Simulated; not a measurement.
A run. Input:

Input:
```yaml
crystal:
  lattice:
    - [2.0629303348, -7.2454197254, 0.0]
    - [2.0629303348, 7.2454197254, 0.0]
    - [0.0, 0.0, 5.8200368246]
  atoms:
    - { symbol: Ba, position: [0.6481309, 0.3518691, 0.1526462143] }
    - { symbol: Ba, position: [0.3518691, 0.6481309, 0.6526462143] }
    - { symbol: Mg, position: [0.9141457369, 0.0858542631, 0.1892215605] }
    - { symbol: Mg, position: [0.0858542631, 0.9141457369, 0.6892215605] }
    - { symbol: F, position: [0.4207745072, 0.5792254928, 0.1978812083] }
    - { symbol: F, position: [0.5792254928, 0.4207745072, 0.6978812083] }
    - { symbol: F, position: [0.8038236714, 0.1961763286, 0.3862453282] }
    - { symbol: F, position: [0.1961763286, 0.8038236714, 0.8862453282] }
    - { symbol: F, position: [0.0248151589, 0.9751848411, 0.999239119] }
    - { symbol: F, position: [0.9751848411, 0.0248151589, 0.499239119] }
    - { symbol: F, position: [0.1668704657, 0.8331295343, 0.4242465698] }
    - { symbol: F, position: [0.8331295343, 0.1668704657, 0.9242465698] }
kpoints:
  mp_grid: { grid: [7, 7, 5] }
hamiltonian:
  xc: r2scan
  pseudopotentials: { paw: { folder: ./paw }, kind: paw }
scf:
  occupations: { method: gaussian, width: 0.01 }
relax:
  f_tol: 0.002
  max_steps: 60
  cell: { stress_tol: 0.015 }
output: { eigenvalues: true }
```

Output (shortened):

```
Pseudopotential: Ba, paw, valence charge 10
Pseudopotential: Mg, paw, valence charge 10
Pseudopotential: F, paw, valence charge 7
Functional definition: r2SCAN
Crystal: 12 atoms, lattice volume = 173.982 Å³
Basis set: ecut = 500 eV, 4449 PW (Γ), exchange–correlation on 240×240×180 points (64 copies of the dense FFT grid, shifted against one another)
Bands: 60, of which v1, the nominal top of the filled ones, is band 48 counted from 1 (47 counted from 0)
Symmetry: 4 space group operations
Space group: Cmc21 (ITA 36), of the structure as read, at distance tolerance 5.6e-5 Å
k-points: 48 of 245 (time reversal used)
SCF 1 converged in 10 iterations: F = -22285.029928 eV  dr2 = 2.70e-8
relax step   1: F+E_penalty+E_count = -22285.02992850 eV  Δ(F+E_penalty+E_count) = +0.000e0 eV  max|allowed force component| = 7.312e-3 eV/Å  Δτ_max = 0.0000 Å  P = +0.016 GPa  Ω = 173.982 Å³  (10 SCF iters, dr2 threshold 1.00e-7 eV, accepted)
Crystal: 12 atoms, lattice volume = 173.987 Å³
SCF 2 converged in 6 iterations: F = -22285.029925 eV  dr2 = 6.66e-10
relax step   2: F+E_penalty+E_count = -22285.02992522 eV  Δ(F+E_penalty+E_count) = +3.281e-6 eV  max|allowed force component| = 8.717e-3 eV/Å  Δτ_max = 0.0027 Å  P = +0.003 GPa  Ω = 173.987 Å³  energy of the carried Pulay correction = -3.753e-6 eV  (6 SCF …
Crystal: 12 atoms, lattice volume = 174.002 Å³
Basis set: ecut = 500 eV, 4461 PW (Γ), exchange–correlation on 240×240×180 points (64 copies of the dense FFT grid, shifted against one another)
SCF 3 converged in 5 iterations: F = -22285.029940 eV  dr2 = 2.58e-9
relax step   3: F+E_penalty+E_count = -22285.02993965 eV  Δ(F+E_penalty+E_count) = -1.444e-5 eV  max|allowed force component| = 3.983e-3 eV/Å  Δτ_max = 0.0013 Å  P = +0.004 GPa  Ω = 174.002 Å³  energy of the carried Pulay correction = -1.546e-5 eV  (5 SCF …
Crystal: 12 atoms, lattice volume = 174.003 Å³
SCF 4 converged in 5 iterations: F = -22285.029942 eV  dr2 = 2.74e-10
relax step   4: F+E_penalty+E_count = -22285.02994204 eV  Δ(F+E_penalty+E_count) = -2.385e-6 eV  max|allowed force component| = 2.513e-3 eV/Å  Δτ_max = 0.0005 Å  P = +0.002 GPa  Ω = 174.003 Å³  energy of the carried Pulay correction = -1.597e-5 eV  (5 SCF …
Crystal: 12 atoms, lattice volume = 174.004 Å³
SCF 5 converged in 6 iterations: F = -22285.029943 eV  dr2 = 1.22e-11
relax step   5: F+E_penalty+E_count = -22285.02994330 eV  Δ(F+E_penalty+E_count) = -1.262e-6 eV  max|allowed force component| = 1.200e-3 eV/Å  Δτ_max = 0.0007 Å  P =  0.000 GPa  Ω = 174.004 Å³  energy of the carried Pulay correction = -1.698e-5 eV  (6 SCF …
Crystal: 12 atoms, lattice volume = 174.004 Å³
SCF 6 converged in 4 iterations: F = -22285.029963 eV  dr2 = 5.11e-12
relax step   6: F+E_penalty+E_count = -22285.02996339 eV  Δ(F+E_penalty+E_count) = -2.008e-5 eV  max|allowed force component| = 1.197e-3 eV/Å  Δτ_max = 0.0000 Å  P =  0.000 GPa  Ω = 174.004 Å³  stress off target by 3.63e-3 GPa  SCF on the basis re-selected at …
SCF converged after 4 iterations
Stability not checked: this state was not tested for a lower state beside it, because too few of the mixer's solves of this state at the end of the SCF gave a …
Free energy (F): -22285.029963 eV
Harris-Foulkes:  -22285.029963 eV  (|F-HF|=7.28e-12)
Internal energy: -22285.029963 eV  (E = F + TS)
E sigma→0 (E₀):  -22285.029963 eV
Fermi energy:    6.875940 eV
--- Per-component energies (eV) ---
  E_band       = -1049.002745
  E_kinetic    = 2064.102812
  E_local      = -9113.706999  (includes V_loc(G=0)·N_el)
  E_nonlocal   = 1267.211031
  E_hartree    = 3360.732683
  E_xc         = -1036.668000
  E_vxc        = -1259.587542  (∫ρ·V_xc dr)
  E_paw        = -12719.508981  (= ΣΔE_a)
  E_vpaw       = -814.315087  (= ΣTr[D̂ρ^β])
  E_aug_tail   = 0.002332  (compensation charges beyond the density's cutoff)
  E_vtau       = 85.825290  (kinetic-family band-sum trace: ∫τ·v_τ [+ j·A + Jᵃ·Aᵃ] dr)
  E_ewald      = -6107.032130
  E_core_change = -0.162712  (= ΣΔE_core)
  E_smearing   =  0.000000  (= −TS)
  E_closure    = 0.000000  (closes the sum)
  Σ components = -22285.029963   (vs F -22285.029963, Δ=0.00e0)
--- Forces (eV/Å), atoms counted from 1 ---
  atom   1  Ba     0.00000000     0.00038400    -0.00037732
  atom   2  Ba     0.00000000    -0.00038400    -0.00037732
  atom   3  Mg     0.00000000    -0.00011700    -0.00086321
  atom   4  Mg     0.00000000     0.00011700    -0.00086321
  atom   5  F      0.00000000     0.00030163     0.00003428
  atom   6  F      0.00000000    -0.00030163     0.00003428
  atom   7  F      0.00000000     0.00013684    -0.00021340
  atom   8  F      0.00000000    -0.00013684    -0.00021340
  atom   9  F      0.00000000     0.00022708     0.00119853
  atom  10  F      0.00000000    -0.00022708     0.00119853
  atom  11  F      0.00000000     0.00048076     0.00023052
  atom  12  F      0.00000000    -0.00048076     0.00023052
  max |Σ_I F_I| component: 1.88e-5 eV/Å
--- Stress (GPa, compression-positive) ---
       -0.003630       0.000000       0.000000
        0.000000      -0.000053       0.000000
        0.000000       0.000000       0.002620
  P = ⅓ Tr σ = -0.0004 GPa (-0.004 kbar)
--- Band table (eV; the first three rows and the last of 48) ---
  k-point 0: bands = ["-70.1941", "-70.1940", "-35.3189", "-35.3187", "-35.3143", "-35.3141", "-35.3084", "-35.3069", "-20.6707", "-20.4905", "-18.2831", "-18.1080", "-17.7885", "-17.6824", "-17.6428", "-17.5576", "-17.5381", "-17.5275", "-5.2934", "-5.2727", …
  k-point 1: bands = ["-70.1941", "-70.1940", "-35.3189", "-35.3187", "-35.3144", "-35.3142", "-35.3082", "-35.3070", "-20.6503", "-20.5038", "-18.2749", "-18.1417", "-17.8162", "-17.7105", "-17.6277", "-17.5509", "-17.5179", "-17.4981", "-5.3045", "-5.2831", …
  k-point 2: bands = ["-70.1941", "-70.1940", "-35.3189", "-35.3188", "-35.3144", "-35.3143", "-35.3078", "-35.3073", "-20.5995", "-20.5431", "-18.2498", "-18.2038", "-17.8263", "-17.7902", "-17.5727", "-17.5546", "-17.4877", "-17.4691", "-5.3124", "-5.3012", …
  k-point 47: bands = ["-70.1941", "-70.1940", "-35.3189", "-35.3188", "-35.3144", "-35.3143", "-35.3078", "-35.3073", "-20.5917", "-20.5476", "-18.2794", "-18.2127", "-17.8047", "-17.7878", "-17.5550", "-17.5481", "-17.4934", "-17.4745", "-5.3284", …
--- Relaxed structure (5 steps of the walk, 5 accepted, 1 SCFs on fresh bases) ---
  F+E_penalty+E_count = -22285.02996339 eV   max|allowed force component| = 1.197e-3 eV/Å   (the final SCF, on the basis selected at the relaxed cell)
  cell:  # Å, volume = 174.0045 Å³
    - [2.0628930499114904, -7.2444111782432845, 0.0]
    - [2.0628930499114904, 7.2444111782432845, 0.0]
    - [0.0, 0.0, 5.821710979335358]
  atoms:
    - { symbol: Ba, position: [0.6480954243615538, 0.35190457563844624, 0.15237487524768048] }
    - { symbol: Ba, position: [0.35190457563844624, 0.6480954243615538, 0.6523748752476806] }
    - { symbol: Mg, position: [0.9141681434204512, 0.08583185657954889, 0.18920400548829497] }
    - { symbol: Mg, position: [0.08583185657954889, 0.9141681434204512, 0.6892040054882952] }
    - { symbol: F, position: [0.42098107414281394, 0.5790189258571861, 0.19806930557507016] }
    - { symbol: F, position: [0.5790189258571861, 0.42098107414281394, 0.6980693055750704] }
    - { symbol: F, position: [0.8038049983726749, 0.19619500162732506, 0.3861629133345503] }
    - { symbol: F, position: [0.19619500162732506, 0.8038049983726749, 0.8861629133345503] }
    - { symbol: F, position: [0.02486344841329524, 0.9751365515867048, 0.9993321146284209] }
    - { symbol: F, position: [0.9751365515867048, 0.02486344841329524, 0.4993321146284207] }
    - { symbol: F, position: [0.16688447103146176, 0.8331155289685382, 0.42433678582598383] }
    - { symbol: F, position: [0.8331155289685382, 0.16688447103146176, 0.9243367858259838] }
```

Cost: around 12 core-minutes (rough) on shared cores.

Space group Cmc2_1. The first step of the workflow began from a Materials Project structure, measured or hypothetical; the Crystallography Open Database files this formula in space group No. 36, but the cells were not matched. Whether it is the stable phase at ambient conditions was not checked. The cell was relaxed with r²SCAN under the symmetry of its start; whether a distortion lowers the energy is not shown. Spin–orbit coupling is left out wherever it is not named.

Potentials: the earlier of the program's two PAW sets. The files were generated under PBE; for other functionals the program regenerates the frozen cores, and for LDA and PBEsol the local potential too.

The program is a plane-wave DFT code.
